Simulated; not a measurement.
LaSe (rock salt)

```yaml
crystal:
  lattice:
    - [0.00000, 3.05352, 3.05352]
    - [3.05352, 0.00000, 3.05352]
    - [3.05352, 3.05352, 0.00000]
  atoms:
    - { symbol: La, position: [0.00000, 0.00000, 0.00000] }
    - { symbol: Se, position: [0.50000, 0.50000, 0.50000] }
```

Two coordinates are scanned: the volume, and the ratio of the stretch along z (the conventional c axis) to the stretch across it. Atoms keep their fractional coordinates.

Calculation: r2SCAN (plane waves to 500 eV, PAW, scalar-relativistic). k mesh 13×13×13 (Γ-centred), Fermi-Dirac smearing 0.05 eV. Stress and pressure are positive under compression. With partly filled bands, the response to shear is sensitive to the k mesh, so small differences along c/a are uncertain. LaSe is run without spin polarisation. LaSe was relaxed with its symmetry unable to fall.

Problem. Estimate the P (GPa) for all points of the grid V/V₀ = 0.960, 0.980, 1.000, 1.020, 1.040 by (c/a)/(c/a)₀ = 0.960, 0.980, 1.000, 1.020, 1.040.

Solution. P (GPa), with V/V₀ across and (c/a)/(c/a)₀ down:

```
(c/a)/(c/a)₀ \ V/V₀  0.960  0.980  1.000  1.020  1.040
-------------------  -----  -----  -----  -----  -----
0.960                  3.6    1.9    0.3   -1.1   -2.3
0.980                  3.3    1.6    0.1   -1.3   -2.5
1.000                  3.2    1.5    0.0   -1.4   -2.6
1.020                  3.3    1.6    0.1   -1.3   -2.5
1.040                  3.6    1.8    0.3   -1.1   -2.3
```

(A scan under strain: stresses follow from slopes of the energy per volume, elastic moduli from its curvatures.)
